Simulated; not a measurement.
Relaxed Sn (beta-Sn type, space group I4_1/amd):

```xyz
2
Lattice="-2.9165 2.9165 1.5792 2.9165 -2.9165 1.5792 2.9165 2.9165 -1.5792" Properties=species:S:1:pos:R:3 pbc="T T T"
Sn     0.0000     2.9165     0.7896
Sn     0.0000     0.0000     0.0000
```

Scan: atom 1 (Sn, nearest neighbour Sn at 3.022 Å; its periodic images, 3.16 Å or more away, move with it) is displaced along Cartesian x, direction (1.000, 0.000, 0.000) in Cartesian axes, by s. The other atoms stay.

Method: PBEsol (plane waves to 420 eV, PAW, scalar-relativistic). k mesh 13×13×13 (Γ-centred), Fermi-Dirac smearing 0.05 eV. The energy includes the smearing's −TS. With partly filled bands, energies and forces of such displacements shift with the k mesh and the smearing. Sn was relaxed with its symmetry unable to fall. The zero of ΔE is the undisplaced structure. The last digit holds for this mesh only.

| s (Å) | ΔE (meV/cell) |
|---|---|
| -0.300 | 191.8 |
| -0.240 | 118.4 |
| -0.180 | withheld |
| -0.120 | 28.3 |
| -0.060 | 7.0 |
| 0.000 | 0.0 |
| 0.060 | 7.0 |
| 0.120 | 28.3 |
| 0.180 | withheld |
| 0.240 | 118.4 |
| 0.300 | 191.8 |

Q: Fit an even polynomial form (powers 2, 4) to the given rows and predict ΔE at s = -0.180.

A: Least squares on the 9 given rows: ΔE = (1925)·s² + (2287)·s⁴, in meV/cell with s in Å; root-mean-square residual 0.06 meV/cell. At -0.180 the fit gives 64.8 meV/cell; the calculation gives 64.9 meV/cell, so the interpolation is off by -0.1 (-0.2 %). The quadratic term alone would give 62.4 meV/cell.

(For displaced atoms, the force is minus the slope of the energy, and its curvature is a force constant, which sets phonon frequencies.)
